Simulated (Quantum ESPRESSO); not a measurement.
```xyz
7
Lattice="-3.1673 3.1673 3.1673 3.1673 -3.1673 3.1673 3.1673 3.1673 -3.1673" Properties=species:S:1:pos:R:3 pbc="T T T"
Mo     0.0000     0.0000     0.0000
F      0.0000     0.0000     4.5019
F      0.0000     0.0000     1.8328
F      4.5019     0.0000     0.0000
F      1.8328     0.0000     0.0000
F      0.0000     4.5019     0.0000
F      0.0000     1.8328     0.0000
```
Geometry: a computed entry of the Materials Project; it was not checked against measured cells. It is MoF6 in Im-3m; whether this form has been observed was not checked. Stability against distortions was not tested. Forces on the atoms reach 0.31 eV/Å at this level. The run has no spin polarisation.

A lattice sum over point charges, one formal value an element (Mo +6, F -1), with no Sternheimer factor, costs far less than a self-consistent run. Taken along the main axis of each site's self-consistent tensor, it gives:

```csv
site,"V along that axis, point charges (a.u.)"
"F (atoms 2, 3, 4, 5, 6, 7)",0.259
```

**Question.** How do the values of a PBE PAW density (pw.x of a modified build of Quantum ESPRESSO, JTH datasets) with the all-electron reconstruction of Petrilli and co-workers compare?

**Answer.** 
```csv
site,"Vzz, PAW (a.u.)",PAW over point charges
F,0.362,1.4
```
  Cores are frozen. Against all-electron runs on small test molecules, this scheme's |Vzz| missed by −6 to +4 % (−29 % in KF) on F.
